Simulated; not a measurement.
Hf₂F₂N:
```xyz
5
Lattice="3.2658 0.0000 0.0000 -1.6329 2.8283 0.0000 0.0000 0.0000 36.0000" Properties=species:S:1:pos:R:3 pbc="T T F"
F      0.0000     1.8855    15.5148
Hf     1.6329     0.9428    16.8559
N      0.0000     0.0000    18.0000
Hf     0.0000     1.8855    19.1441
F      1.6329     0.9428    20.4852
```
Free-standing layer in the xy plane with vacuum along z and no interaction between images.

Relaxed with PBE.

Problem. Decompose the optical modes at Γ and say which are infrared and Raman allowed.

Solution. Point group -3m: 2A1g + 2A2u + 2Eg + 2Eu. Infrared: A2u, Eu. Raman: A1g, Eg.

Problem. Assign frequencies (DFPT, DFT-PBE with PAW potentials).

Solution. Eg 122, A1g 173, Eg 222, Eu 224, A2u 379, A1g 391, A2u 475, Eu 617 cm⁻¹.

Space group P-3m1 (M2XT2 MXene (fcc sites)-type). The layer was typed in or built on a layer type; whether it exists free-standing was not checked. The cell was relaxed with PBE under the symmetry of its start; whether a distortion lowers the energy is not shown. The workflow began spin-polarised and lost its moments. As this level gives no gap, phonon frequencies hold no LO–TO term and depend on the k-mesh and smearing (Fermi–Dirac, 0.1 eV here). Spin–orbit coupling is left out wherever it is not named.

Potentials: the later of the program's two PAW sets.
